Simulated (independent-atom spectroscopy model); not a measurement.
**X-ray reflectivity of V / SiC**

Simulated: specular X-ray reflectivity by Parratt recursion with Névot-Croce roughness and Henke factors; no beam divergence or background; θ is the grazing angle of incidence, not 2θ. Photon energy 10000 eV; layers from the top.

| layer | density (g/cm³) | thickness (nm) | roughness of its top (nm) |
| --- | --- | --- | --- |
| V | 5.29 | 11.7 | 0.43 |
| SiC | 3.21 | substrate | 0.51 |

(θ (°), log₁₀ R): (0.100, -0.02), (0.150, -0.04), (0.200, -0.08), (0.250, -0.33), (0.300, -0.75), (0.350, -1.43), (0.400, -2.15), (0.450, -2.10), (0.500, -2.07), (0.550, -2.27), (0.600, -2.66), (0.650, -3.14), (0.700, -3.18), (0.750, -3.03), (0.800, -3.05), (0.850, -3.25), (0.900, -3.62), (0.950, -3.97), (1.000, -3.88), (1.050, -3.75), (1.100, -3.78), (1.150, -3.98), (1.200, -4.33), (1.250, -4.60), (1.300, -4.49), (1.350, -4.38), (1.400, -4.41), (1.450, -4.61), (1.500, -4.93), (1.550, -5.16), (1.600, -5.07), (1.650, -4.97), (1.700, -5.01), (1.750, -5.19), (1.800, -5.49), (1.850, -5.69), (1.900, -5.63), (1.950, -5.55), (2.000, -5.59), (2.050, -5.76)

The reflectivity stays below one half from 0.25° on. Away from its ends the grid shows 6 minima deeper than 0.02 in log₁₀ R, and log₁₀ R is -5.8 at 2.05°.
